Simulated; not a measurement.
PbS:
```
PbS
1.0
    0.00000     3.00435     3.00435
    3.00435     0.00000     3.00435
    3.00435     3.00435     0.00000
Pb S
1 1
Direct
  0.00000   0.00000   0.00000
  0.50000   0.50000   0.50000
```

Relaxed with PBE.

Question: Give charges and volumes of the independent atoms from Bader basins, PBE in a plane-wave PAW code.

Answer: 

| atom | Bader charge (e) | Bader volume (Å³) |
|---|---|---|
| Pb1 | +1.00 | 25.5 |
| S2 | -1.00 | 28.8 |

Space group Fm-3m (rock salt). Symmetry was held in the PBE relaxation; of distortions, only those at the zone centre were tested. Scalar-relativistic: spin–orbit coupling is off unless named, which matters more the heavier the elements.

Potentials: the later of the program's two PAW sets.
